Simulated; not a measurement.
# RaSe (WC-type start) from one functional to the next

The compound was started in one structure type and brought to zero pressure at each level (plane-wave PAW code unnamed, Gaussian smearing of 0.05 eV, scalar-relativistic unless SOC, spin–orbit coupling, is named).

The start came from a table of structure types; no claim is made that the compound takes it.

The cell at PBEsol (neighbours within 15 % of each site's shortest distance, so a longer bond may be listed from one end only): The structure is hexagonal, space group P-6m2 (No. 187). Conventional cell: a = 4.575 Å, b = 4.575 Å, c = 4.172 Å, α = 90.00°, β = 90.00°, γ = 120.00°. Ra (site symmetry -6m2) is surrounded by 6 Se at 3.37 Å. Around Se (site symmetry -6m2) lie 6 Ra at 3.37 Å.

| level | cutoff (eV) | k-mesh | final group | a (Å) | c (Å) | V (Å³/atom) | gap (eV) | B0 (GPa) | E_f (eV/atom) |
| --- | --- | --- | --- | --- | --- | --- | --- | --- | --- |
| PBEsol | 600 | 6×6×6 | P-6m2 | 4.575 | 4.172 | 37.82 | 1.61 | 34 | -1.80 |
| PBE | 600 | 6×6×6 | P-6m2 | 4.656 | 4.249 | 39.89 | 1.70 | 31 | -1.81 |
| r²SCAN | 600 | 6×6×6 | P-6m2 | 4.644 | 4.245 | 39.65 | 2.15 | 33 | -2.12 |

Volumes against PBE: PBEsol −5.2 %, r²SCAN −0.6 %. PBEsol < PBE is the usual order of volumes: a stronger gradient correction lowers the energy of inhomogeneous, expanded densities and so lengthens the bonds (here 1.8 % in length from PBEsol to PBE, a third of the change in volume). Of these two, the larger cell is the softer: stretching the PBEsol crystal to the PBE volume along its own (Murnaghan) curve would take its modulus to B0 (V0/V)^B0′ = 34 × (37.82/39.89)^4.3 = 27 GPa, against 31 GPa found, so volume alone would soften it more than is found. r²SCAN widens the gap by 0.46 eV over PBE, as meta-GGAs in the generalised Kohn–Sham scheme often do. The formation energy spans 0.32 eV/atom over the functionals (r²SCAN lowest, PBEsol highest); the spread holds the functional's effect on the elements as well as on the compound.

The heavy elements are treated without spin–orbit coupling. The PAW datasets were made for PBE. The gaps are differences of one-electron levels. E_f is the formation energy from the elements run alike, at 0 K, without zero-point energy or dispersion between the molecules, chains or layers of the solid elements; it is good to about 0.01 eV/atom as a calculation.

All runs used the PAW datasets of the set soft_2.

Wall times with 2 atoms in the input, where recorded: PBE fixed-volume relaxation (7 runs), 7.2 to 11 s each on 2 threads; PBEsol fixed-volume relaxation (4 runs), 12 to 16 s each on 4 threads; PBEsol single point, 20 s on 4 threads; PBE single point, 25 s on 2 threads; r2SCAN fixed-volume relaxation (5 runs), 37 to 53 s each on 2 threads; r2SCAN single point, 64 s on 2 threads. They ran on AMD EPYC 7B13 (Zen 3), where recorded. Each time covers all that its run computed. Some hosts were shared, and the program was a development build.
